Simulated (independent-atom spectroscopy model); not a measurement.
Tl₂WO₄: photoelectron survey

Material: Tl₂WO₄, density 7.793 g/cm³ (from a DFT-relaxed cell). Simulated survey. Each area is atoms × Dirac-Hartree-Slater cross section × dipole angular factor (unpolarised light) × TPP-2M mean free path, with flat transmission and tabulated elemental binding energies, so there are no chemical shifts. The TPP-2M gap parameter is set to 0, which shortens the paths if the solid is an insulator. Listed are full shells bound by more than 14 eV, with kinetic energy above 150 eV and area above 1 % of the strongest (a doublet is listed only if both partners pass the cuts on binding and kinetic energy, and then whole if its stronger partner passes 1 %); Auger lines and the 2s levels of N, O and F are left out, and shallow levels are bands in real solids.

Conditions: photon energy 1486.7 eV, 90° between source and analyser.

| binding energy (eV) | assignment | relative intensity |
| --- | --- | --- |
| 31.4 | W 4f7/2 | 24.7 |
| 33.6 | W 4f5/2 | 19.5 |
| 36.8 | W 5p3/2 | 4.1 |
| 45.3 | W 5p1/2 | 1.9 |
| 73.5 | Tl 5p3/2 | 12.2 |
| 75.6 | W 5s | 2.0 |
| 94.6 | Tl 5p1/2 | 4.9 |
| 117.8 | Tl 4f7/2 | 100.0 |
| 122.2 | Tl 4f5/2 | 78.4 |
| 136.0 | Tl 5s | 5.2 |
| 243.5 | W 4d5/2 | 40.8 |
| 255.9 | W 4d3/2 | 27.7 |
| 385.0 | Tl 4d5/2 | 95.9 |
| 405.7 | Tl 4d3/2 | 62.9 |
| 423.6 | W 4p3/2 | 20.4 |
| 490.4 | W 4p1/2 | 7.9 |
| 532.0 | O 1s | 45.9 |
| 594.1 | W 4s | 6.8 |
| 609.5 | Tl 4p3/2 | 41.3 |
| 720.5 | Tl 4p1/2 | 12.8 |
| 846.2 | Tl 4s | 11.4 |
